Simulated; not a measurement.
Q: Each is relaxed and computed with HSE06 (plane waves, PAW). Which is the only one with a gap?
A) ZrSi, rock salt
B) HfSi, rock salt
C) NaH, rock salt
D) TiGe, rock salt

A: C, NaH, rock salt. NaH: gap 4.84 eV (indirect); ZrSi: metal; HfSi: metal; TiGe: metal. Constructed cells (a structure type filled with these elements, in neither database checked): ZrSi, rock salt; HfSi, rock salt; TiGe, rock salt. All cells were relaxed under the symmetry of their starts (and spin orders); stability against distortions was not tested throughout. Rows with no word on spin ran without spin polarisation. Spin–orbit coupling is left out wherever it is not named.

Potentials: the later of the program's two PAW sets.
